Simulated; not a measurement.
### Question
Monolayer Ta2CF2 (M2XT2 MXene (hcp sites)-type, P-3m1 in the vacuum cell, 5 atoms) is relaxed with DFT-PBE with PAW potentials. What in-plane lattice and thickness result?

### Answer
a = 2.995 Å; 5.59 Å between the outermost nuclei.

Electronic character: metallic. Work function: 3.83 eV. Gap with spin–orbit coupling: none. Highest zone-centre frequency: 85.5 meV. Dynamical stability at Γ: no clearly imaginary mode.

The layer was typed in or built on a layer type; whether it exists free-standing was not checked. The cell was relaxed with PBE under the symmetry of its start. No spin polarisation was allowed. Spin–orbit coupling is left out wherever it is not named.

Potentials: the later of the program's two PAW sets.
